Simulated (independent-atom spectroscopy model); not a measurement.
Model calculation of the specular X-ray reflectivity by Parratt recursion with Névot-Croce roughness and Henke factors; no beam divergence or background; θ is the grazing angle of incidence, not 2θ. Photon energy 17479.3 eV (λ = 0.7093 Å).

**Question.** A film of ZnO lies on Si (density 2.33 g/cm³, roughness 0.82 nm). What thickness, density and surface roughness give this curve?

(θ (°), log₁₀ R): (0.060, -0.02), (0.070, -0.02), (0.080, -0.02), (0.090, -0.03), (0.100, -0.03), (0.110, -0.04), (0.120, -0.05), (0.130, -0.06), (0.140, -0.09), (0.150, -0.23), (0.160, -0.52), (0.170, -1.13), (0.180, -0.93), (0.190, -1.64), (0.200, -1.19), (0.210, -1.76), (0.220, -1.71), (0.230, -1.56), (0.240, -2.29), (0.250, -1.99), (0.260, -1.86), (0.270, -2.54), (0.280, -2.36), (0.290, -2.11), (0.300, -2.60), (0.310, -2.86), (0.320, -2.38), (0.330, -2.62), (0.340, -3.38), (0.350, -2.73), (0.360, -2.69), (0.370, -3.35), (0.380, -3.26), (0.390, -2.88), (0.400, -3.17), (0.410, -3.92), (0.420, -3.23), (0.430, -3.17), (0.440, -3.79), (0.450, -3.84)

**Answer.** The curve was made with thickness 53.4 nm, density 5.37 g/cm³ and roughness 0.85 nm. In a fit the fringe spacing fixes the thickness, the fringe contrast, and the critical angle where the film's is the higher one, the density, and the decay at high angle the roughness. Three successive clear minima on this grid, from 0.34° to 0.41°, give λ/(2Δsin θ) ≈ 58 nm without a refraction correction.
